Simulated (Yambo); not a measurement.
Yambo run on Sr$_{2}$TiO$_{4}$ (space group I4/mmm, No. 139). The wavefunctions are LDA (Quantum ESPRESSO, PseudoDojo norm-conserving, 84 Ry, without SOC) ones on a 4×4×4 mesh (28 occupied bands); a = 6.873 Å, b = 6.873 Å, c = 6.873 Å, α = 147.07°, β = 147.07°, γ = 47.26°.

Yambo input:

```
rim_cut
gw0
dyson
el_el_corr
HF_and_locXC
cohsex
em1s
RandQpts= 1000000
RandGvec= 1 Ry
EXXRLvcs= 84 Ry
VXCRLvcs= 336 Ry
Chimod= "HARTREE"
% BndsRnXs
 2 | 113 |
%
NGsBlkXs= 6 Ry
% LongDrXs
 1.0 | 1.0 | 1.0 |
%
ExtendOut
% QPkrange
 1 | 1 | 28 | 29 |
 3 | 3 | 28 | 28 |
%
```

k points by index: 1 = Γ, 3 = X.

Table of the .qp output:

```
#    K-point    Band    Eo [eV]    E [eV]    E-Eo [eV]    Vxc [eV]    Vnlxc [eV]    Sc|Eo [eV]    Re(Z)    Im(Z)
#
    1    28    -0.165623    -2.151952    -1.986329    -19.56194    -24.64875    3.100489    1.000000    0.000000
    1    29    1.957961    2.416096    0.458135    -18.93341    -11.43494    -7.040333    1.000000    0.000000
    3    28    0.000000    -1.949584    -1.949584    -19.18179    -24.33017    3.198793    1.000000    0.000000
```
(The two width columns are left out.) Convergence of these settings isn't established.

Geometry of the Materials Project entry, not relaxed at this level.
